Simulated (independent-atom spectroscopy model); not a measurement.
Calculated thin-foil intensities (RBEB ionisation, xraylib yields and rates) for an ideal detector. Only a fixed set of main lines is modelled (Kα, Kβ; from Sc Lℓ, Lη, Lα, Lβ1-4,6,15, Lγ1-3; from Gd Mα and Mβ, which are rough), and Siegbahn partners within 80 eV are merged at their weighted mean. Lines under 0.5 % are left out. Conditions: 200 keV beam, spectrum up to 20 keV.

Question: Every element of the compound shows at least one peak. Which elements are present, and in what ratio?

```
energy (keV)  relative intensity
       1.037                 2.4
       1.068                0.90
       1.188                48.1
       1.219                20.3
       1.291                 2.6
       2.503                 3.7
       2.660                 1.1
       2.838               100.0
       2.990                37.1
       3.062                 8.6
       3.087                0.69
       3.172                 8.1
       3.329                 3.1
       3.553                 1.5
       4.633                 1.8
       5.146                0.55
       5.228                45.6
       5.722                20.0
       5.723                 3.0
       5.829                 4.5
       6.090                 7.5
       6.604                 3.4
       6.894                 1.8
       9.876                40.4
      10.980                 5.8
```

In this model the signal per atom, relative to the largest, is 0.962 for the peak at 1.188, 1.00 for the peak at 2.838, 0.913 for the peak at 5.228.

Answer: NdGePd₂. Assignments: 1.037 Ge Lℓ, 1.068 Ge Lη, 1.188 Ge Lα1,2, 1.219 Ge Lβ1, 1.291 Ge Lβ3,4, 2.503 Pd Lℓ, 2.660 Pd Lη, 2.838 Pd Lα1,2, 2.990 Pd Lβ1, 3.062 Pd Lβ3,4, 3.087 Pd Lβ6, 3.172 Pd Lβ2,15, 3.329 Pd Lγ1, 3.553 Pd Lγ2,3, 4.633 Nd Lℓ, 5.146 Nd Lη, 5.228 Nd Lα1,2, 5.722 Nd Lβ1, 5.723 Nd Lβ4, 5.829 Nd Lβ3, 6.090 Nd Lβ2,15, 6.604 Nd Lγ1, 6.894 Nd Lγ2,3, 9.876 Ge Kα1,2, 10.980 Ge Kβ1,3. Intensity over signal per atom gives Ge 48.1/0.962 ≈ 50, Pd 100.0/1.00 ≈ 100, Nd 45.6/0.913 ≈ 50, in the ratio 1 : 2 : 1.
